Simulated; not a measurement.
Computed with DFT PBE, scalar-relativistic, plane waves, PAW. All cells share a 420 eV cutoff and Γ-centred k meshes spaced about 0.3 Å⁻¹ or finer (0.25 for metals, 2π included). No spin polarisation in the final relaxations.

Temperature and zero-point effects are left out. All come from trial cells, and lower structures may exist.

Problem. These unrelaxed guesses for YZn5 are each relaxed within their symmetry. Order them by the energy at which they end, lowest first.
A.

```
Y Zn
1.0
     2.44806   -3.22237    0.00000
     2.44806    3.22237    0.00000
     0.00000    0.00000    6.03868
Y Zn
1 5
Direct
  0.00000 0.00000 0.50000
  0.80507 0.19493 0.75764
  0.19493 0.80507 0.75764
  0.19493 0.80507 0.24236
  0.80507 0.19493 0.24236
  0.00000 0.00000 0.00000
```

B.

```
Y Zn
1.0
     5.14445    0.00000    0.00000
    -2.57223    4.45523    0.00000
     0.00000    0.00000    4.20184
Y Zn
1 5
Direct
  0.00000 0.00000 0.00000
  0.00000 0.50000 0.50000
  0.33333 0.66667 0.00000
  0.66667 0.33333 0.00000
  0.50000 0.00000 0.50000
  0.50000 0.50000 0.50000
```

C.

```
Y Zn
1.0
     2.89677    0.00000    0.00000
     0.00000    2.89677    0.00000
     0.00000    0.00000   12.27064
Y Zn
1 5
Direct
  0.50000 0.50000 0.00000
  0.50000 0.50000 0.33448
  0.50000 0.50000 0.66552
  0.00000 0.00000 0.17599
  0.00000 0.00000 0.82401
  0.00000 0.00000 0.50000
```

Solution. B (ends in P6/mmm, CaCu5 type, 0 meV/atom), A (ends in P6/mmm, 39 meV/atom), C (ends in P4/mmm, 175 meV/atom).

Cells relaxed within their symmetry can be saddle points. Some types were kept out of the candidates beforehand, so the set may lack a known form.

Run times: 8 of the runs behind this (PBE cell relaxation; inputs of 6 atoms) took 19 s to 3.2 min of wall time each (median 89 s), on one thread of Intel Xeon Platinum 8259CL (Skylake/Cascade Lake). Launch command: `dft run input.yaml --threads 1 --pin off --max-ram 2560MiB --backend cpu --events-out ev --progress --plain --runs-dir out`. The hosts were shared, and the program was a development build.
